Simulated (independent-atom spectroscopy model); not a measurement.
Simulated for a thin foil from relativistic binary-encounter-Bethe cross sections with tabulated yields, Coster-Kronig feeding and branching; no absorption or detector response. Only a fixed set of main lines is modelled (Kα, Kβ; from Sc Lℓ, Lη, Lα, Lβ1-4,6,15, Lγ1-3; from Gd Mα and Mβ, which are rough), and Siegbahn partners within 80 eV are merged at their weighted mean. Lines under 0.5 % are left out. Conditions: 300 keV beam, spectrum up to 40 keV.

Q: Which composition gives this spectrum?

| energy (keV) | relative intensity |
| --- | --- |
| 0.348 | 2.1 |
| 0.353 | 1.0 |
| 0.396 | 2.3 |
| 0.400 | 1.2 |
| 0.468 | 0.63 |
| 1.293 | 4.3 |
| 1.339 | 1.6 |
| 1.481 | 100.0 |
| 1.523 | 0.50 |
| 1.526 | 43.0 |
| 1.598 | 5.8 |
| 3.795 | 1.2 |
| 4.089 | 22.5 |
| 4.285 | 30.7 |
| 4.460 | 2.9 |
| 4.620 | 13.7 |
| 4.690 | 5.5 |
| 4.935 | 4.7 |
| 5.281 | 2.1 |
| 5.549 | 1.2 |
| 11.908 | 75.8 |
| 13.290 | 11.6 |
| 13.469 | 0.87 |
| 30.625 | 2.8 |
| 30.973 | 5.1 |
| 34.964 | 1.5 |

In this model the signal per atom, relative to the largest, is 1.00 for the peak at 4.089, 0.988 for the peak at 1.481, 0.909 for the peak at 4.285.

A. Cs₃Sc₂Br₉
B. Cs₂Sc₂Br₉
C. CsScBr₃
D. Cs₃ScBr₆

A: A. Assignments: 0.348 Sc Lℓ, 0.353 Sc Lη, 0.396 Sc Lα1,2, 0.400 Sc Lβ1, 0.468 Sc Lβ3,4, 1.293 Br Lℓ, 1.339 Br Lη, 1.481 Br Lα1,2, 1.523 Br Lβ6, 1.526 Br Lβ1, 1.598 Br Lβ3,4, 3.795 Cs Lℓ, 4.089 Sc Kα1,2, 4.285 Cs Lα1,2, 4.460 Sc Kβ1,3, 4.620 Cs Lβ1, 4.690 Cs Lβ3,4, 4.935 Cs Lβ2,15, 5.281 Cs Lγ1, 5.549 Cs Lγ2,3, 11.908 Br Kα1,2, 13.290 Br Kβ1,3, 13.469 Br Kβ2, 30.625 Cs Kα2, 30.973 Cs Kα1, 34.964 Cs Kβ1,3. Intensity over signal per atom gives Sc 22.5/1.00 ≈ 22, Br 100.0/0.988 ≈ 100, Cs 30.7/0.909 ≈ 34, in the ratio 2 : 9 : 3.
